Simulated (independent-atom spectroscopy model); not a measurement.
**Photoelectron survey of BaCaPrBiO₆**

Material: BaCaPrBiO₆, density 6.304 g/cm³ (from a DFT-relaxed cell). Simulated without chemical shifts from Dirac-Slater cross sections, dipole angular factors and TPP-2M paths; analyser transmission is flat. The TPP-2M gap parameter is set to 0, which shortens the paths if the solid is an insulator. Listed are full shells bound by more than 14 eV, with kinetic energy above 150 eV and area above 1 % of the strongest (a doublet is listed only if both partners pass the cuts on binding and kinetic energy, and then whole if its stronger partner passes 1 %); Auger lines and the 2s levels of N, O and F are left out, and shallow levels are bands in real solids.

Input settings:

```yaml
task: "xps"
elements: ["Ba", "Ca", "Pr", "Bi", "O"]
counts: [1, 1, 1, 1, 6]
density: 6.304   # g/cm^3
photon_energy: 1253.6   # eV
source_analyser_angle: 45   # deg
valence_electrons: 54
tpp_gap_parameter: 0.0   # eV
```

Conditions: photon energy 1253.6 eV, 45° between source and analyser.

| binding energy (eV) | assignment | relative intensity |
| --- | --- | --- |
| 14.8 | Ba 5p3/2 | 2.4 |
| 17.0 | Ba 5p1/2 | 1.2 |
| 22.3 | Pr 5p | 4.0 |
| 23.8 | Bi 5d5/2 | 10.9 |
| 25.4 | Ca 3p | 3.7 |
| 26.9 | Bi 5d3/2 | 7.7 |
| 30.3 | Ba 5s | 1.2 |
| 37.4 | Pr 5s | 1.3 |
| 44.3 | Ca 3s | 2.0 |
| 89.9 | Ba 4d5/2 | 23.0 |
| 92.6 | Ba 4d3/2 | 15.8 |
| 92.6 | Bi 5p3/2 | 8.0 |
| 115.1 | Pr 4d | 48.2 |
| 119.0 | Bi 5p1/2 | 2.9 |
| 157.0 | Bi 4f7/2 | 100.0 |
| 159.3 | Bi 5s | 2.8 |
| 162.3 | Bi 4f5/2 | 78.0 |
| 178.6 | Ba 4p3/2 | 14.5 |
| 192.0 | Ba 4p1/2 | 6.9 |
| 217.6 | Pr 4p3/2 | 16.4 |
| 236.3 | Pr 4p1/2 | 7.6 |
| 253.5 | Ba 4s | 5.4 |
| 304.5 | Pr 4s | 5.9 |
| 346.2 | Ca 2p3/2 | 19.7 |
| 349.7 | Ca 2p1/2 | 10.1 |
| 438.4 | Ca 2s | 11.2 |
| 440.1 | Bi 4d5/2 | 61.8 |
| 464.0 | Bi 4d3/2 | 41.5 |
| 532.0 | O 1s | 77.6 |
| 678.8 | Bi 4p3/2 | 22.7 |
| 780.5 | Ba 3d5/2 | 95.7 |
| 795.7 | Ba 3d3/2 | 64.7 |
| 805.2 | Bi 4p1/2 | 5.6 |
| 928.8 | Pr 3d5/2 | 97.0 |
| 939.0 | Bi 4s | 4.1 |
| 948.3 | Pr 3d3/2 | 64.6 |
